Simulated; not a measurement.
Sr2Sb in space group I4/mmm (No. 139; Sr on 4c, Sr on 4e, Sb on 4e) is relaxed with PBE (plane waves, PAW). What lattice parameters of the conventional cell result?

a = 5.055 Å, c = 17.839 Å.

Give the free coordinates with the occupied sites.

In one choice of origin and axes:

```csv
atom,site,symmetry,x,y,z
Sr,4c,mmm.,0.0000,0.5000,0.0000
Sr,4e,4mm,0.0000,0.0000,0.3219
Sb,4e,4mm,0.0000,0.0000,0.1347
```

Is it a metal or does it have a gap at this level?

No gap at this level.

The workflow started from an entry of the Crystallography Open Database (COD). Whether it is the stable phase at ambient conditions was not checked. The PBE relaxation kept the symmetry of its start; its stability against distortions is not shown here. Spin–orbit coupling is left out wherever it is not named.

Potentials: the later of the program's two PAW sets.
